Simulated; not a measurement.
**ThSb (Fm-3m) as a metal**

```
CELL_PARAMETERS angstrom
0.00000 3.15900 3.15900
3.15900 0.00000 3.15900
3.15900 3.15900 0.00000
ATOMIC_POSITIONS crystal
Th 0.00000 0.00000 0.00000
Sb 0.50000 0.50000 0.50000
```

Unless marked otherwise, the numbers come from PBEsol, all-electron LAPW, with spin-orbit coupling. k mesh 10×10×10, fine mesh 12×12×12, Fermi-Dirac smearing of 0.100 eV, basis error target 1 meV/atom. The lattice is the database's; the atoms were relaxed by PAW.

Levels and slopes are solved on a 12×12×12 mesh, and each state is taken as quadratic over its cell.

(1) What is the density of states at the Fermi level, and which bare Sommerfeld coefficient follows?

(2) What Drude plasma energy and σ/τ do the band velocities give?

(3) Which bands cross the Fermi level, and what do they carry?

(4) Map the plane k₃ = 1/2 of the mesh: how many bands lie under the Fermi level at each point, counted from the least on the plane?

(5) What does PAW give for the same cell?

(6) And without spin-orbit coupling?

Results:

(1) N(E_F) = 0.756 states/eV/atom (both spins), so γ = (π²/3) k_B² N(E_F) = 1.78 mJ/(mol-atom K²) without electron-phonon or spin-fluctuation enhancement.

(2) (ħω_p,α)² = (e²/ε₀VN_k) Σ_nkσ (∂E/∂k_α)² δ(E − E_F) gives ħω_p = (4.87, 4.87, 4.87) eV along x, y, z, and σ/τ = ε₀ω_p² = 4.85×10²⁰ Ω⁻¹m⁻¹s⁻¹ along x. Weighted by the density of states, the mean Fermi speed is 0.564×10⁶ m/s; the surface has an area of 11 Å⁻² for each spin direction.

(3) 

```json
{"band": "1", "filled part": "0.50", "N (states/eV/cell)": "0.716", "speed (10⁶ m/s)": "0.583", "5th to 95th percentile": "0.15 to 0.88", "area (Å⁻²)": "10.8", "filling": "partly filled"}
{"band": "2", "filled part": "0.50", "N (states/eV/cell)": "0.716", "speed (10⁶ m/s)": "0.583", "5th to 95th percentile": "0.15 to 0.88", "area (Å⁻²)": "10.8", "filling": "partly filled"}
{"band": "3", "filled part": "0.00", "N (states/eV/cell)": "0.04", "speed (10⁶ m/s)": "0.226", "5th to 95th percentile": "0.15 to 0.33", "area (Å⁻²)": "0.234", "filling": "nearly empty"}
{"band": "4", "filled part": "0.00", "N (states/eV/cell)": "0.04", "speed (10⁶ m/s)": "0.226", "5th to 95th percentile": "0.15 to 0.33", "area (Å⁻²)": "0.234", "filling": "nearly empty"}
```

(4) k₁ runs to the right and k₂ upwards, each from −½ to ½ with 0 in the middle (the axes needn't be at right angles):
```
000222222200
000022222000
220002220002
222000000022
222200000222
222200000222
222200000222
222000000022
220002220002
000022222000
000222222200
000222222200
```

(5) N(E_F) = 0.758 states/eV/atom and ħω_p,x = 4.87 eV.

(6) N(E_F) = 0.873 states/eV/atom and ħω_p,x = 4.83 eV, on a 16×16×16 mesh.

Keep in mind: these sums move with the mesh, by several per cent and more for small sheets; the frozen-core PAW files of the compared runs were fitted under PBE, their cores solved anew for this functional.

Wall time of the runs with 2 atoms in the input: PBEsol band structure with spin-orbit coupling (2 runs), 53 s to 4.7 min each; PBEsol band structure, 2.9 min. They ran on one thread of Intel Xeon Platinum 8375C (Ice Lake). Launch command: `dft run input.yaml --threads 1 --pin off --max-ram 3072MiB --backend cpu --events-out ev --progress --plain --runs-dir out`. Each time covers all that its run computed. The hosts were shared, so the times are rough. The program was a development build.
